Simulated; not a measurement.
# Cold compression of La2C (CdCl2 type)

```xyz
3
Lattice="1.8317 -1.0575 6.8557 0.0000 2.1151 6.8557 -1.8317 -1.0575 6.8557" Properties=species:S:1:pos:R:3 pbc="T T T"
C     0.0000    0.0000    0.0000
La    0.0000    0.0000    5.4180
La    0.0000    0.0000   15.1492
```

The cell comes from a relaxation on PAW files under the same functional, begun from a prototype that needn't be the stable phase.

Its volume is scaled, and at each volume shape and atoms are relaxed on PAW files; all methods then take that cell.

Computed with an electronic-structure code; functional PBEsol, scalar-relativistic. Settings: a Γ-centred 11×11×11 k mesh, Fermi–Dirac smearing of 0.05 eV, no spin polarisation. Methods: LAPW: all electrons, basis error target 0.5 meV/atom; PAW: frozen-core files, cutoff 420 eV.

Energies are extrapolated to zero smearing and count from the unscaled cell; pressure is positive in compression; gaps take the mesh and a band path. No temperature or zero-point motion is included.

Spin–orbit coupling is left out, which matters for the heavy atoms. The PAW files were made under PBE.

| V/V0 | V (Å³/atom) | P LAPW (GPa) | ΔE LAPW (eV/atom) | P PAW − LAPW (GPa) | ΔE PAW − LAPW (meV/atom) | space group | shortest distance (Å) |
| --- | --- | --- | --- | --- | --- | --- | --- |
| 1.00 | 26.56 | 0.04 | 0.000 | -0.04 | 0.0 | R-3m | 2.557 |
| 0.60 | 15.94 | 39.8 | ? | -0.01 | -2.5 | R-3m | 2.359 |
| 0.50 | 13.28 | 92.1 | 1.802 | 0.19 | -1.2 | R-3m | 2.248 |

(1) Give the missing entry: row "0.60", column "ΔE LAPW (eV/atom)".

(2) From the table, what is the rise of the enthalpy H = E + pV up to the last row, and how stiff is the crystal between the last two rows?

(3) How do the Löwdin populations by LAPW change from the unscaled cell to the last row?

Answers

(1) 0.772.

(2) ΔH = 1.802 eV + (92.1 GPa × 13.28 Å³ − 0.04 GPa × 26.56 Å³) × 0.006242 eV/(GPa·Å³) = 9.43 eV/atom, of which pV makes 81 %. The mean bulk modulus there is −ΔP/Δln V = 287 GPa.

(3) C 2s 1.30 → 1.09, C 2p 3.13 → 3.02, La 5s 1.93 → 1.74, La 6s 0.53 → 0.37, La 5p 5.87 → 5.43, La 5d 2.27 → 2.90, La 4f 0.18 → 0.51 electrons an atom. 

Time and hardware: 6 timed runs behind this (inputs of 3 atoms) took 41 s to 2.1 min of wall time each (median 70 s), on one thread of Intel Xeon Platinum 8259CL (Skylake/Cascade Lake). Launch command: `dft run input.yaml --threads 1 --pin off --max-ram 3072MiB --backend cpu --events-out ev --progress --plain --runs-dir out`. The hosts were shared, and the program was a development build.
